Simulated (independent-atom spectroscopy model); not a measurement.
**Co: photoelectron survey**

Material: Co, density 8.9 g/cm³ (nominal value). Peak areas are calculated for a homogeneous solid (computed cross sections, dipole angular factors, TPP-2M paths, tabulated binding energies of the elements, no chemical shifts). The TPP-2M gap parameter is set to 0, which shortens the paths if the solid is an insulator. At this photon energy non-dipole terms are ignored and TPP-2M is extrapolated. Listed are full shells bound by more than 14 eV, with kinetic energy above 150 eV and area above 1 % of the strongest (a doublet is listed only if both partners pass the cuts on binding and kinetic energy, and then whole if its stronger partner passes 1 %); Auger lines and the 2s levels of N, O and F are left out, and shallow levels are bands in real solids.

Input settings:

```yaml
task: "xps"
elements: ["Co"]
counts: [1]
density: 8.9   # g/cm^3
photon_energy: 9251.7   # eV
source_analyser_angle: 45   # deg
valence_electrons: 9
tpp_gap_parameter: 0.0   # eV
```

Conditions: photon energy 9251.7 eV, 45° between source and analyser.

```
binding energy (eV)  assignment  relative intensity
               58.9    Co 3p3/2                 2.0
               59.9    Co 3p1/2                 1.1
              101.0       Co 3s                 4.4
              778.1    Co 2p3/2                14.5
              793.2    Co 2p1/2                 7.9
              925.1       Co 2s                28.3
             7709.0       Co 1s               100.0
```
